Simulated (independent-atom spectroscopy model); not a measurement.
Ion backscattering of Y₄ZnGa₃

Material: Y₄ZnGa₃, density 5.415 g/cm³ (from a DFT-relaxed cell). Calculated for a thin film: kinematic factor at the mean atomic weight, Rutherford cross section in the laboratory frame with L'Ecuyer screening, area = atoms × cross section. Energy loss, isotope splitting and nuclear resonances are left out, resolution is ideal, and atoms about as light as the ion give no peak.

Input settings:

```yaml
task: "rbs"
elements: ["Y", "Zn", "Ga"]
counts: [4, 1, 3]
density: 5.415   # g/cm^3
ion: "He"
ion_energy: 1.0   # MeV
scattering_angle: 165   # deg
```

Conditions: 1 MeV ⁴He ions, scattering angle 165°.

```csv
energy (keV),assignment,relative intensity,kinematic factor,cross section (b/sr)
786,Zn,14.8,0.7858,4.75
798,Ga,47.4,0.7977,5.07
838,Y,100.0,0.8377,8.02
```

Question: How do the shares of the listed intensity compare with the atomic fractions?

Answer: Y: 61.6 % of the intensity, 50.0 % of the atoms; Ga: 29.2 % of the intensity, 37.5 % of the atoms; Zn: 9.1 % of the intensity, 12.5 % of the atoms. The Rutherford cross section grows roughly as Z².
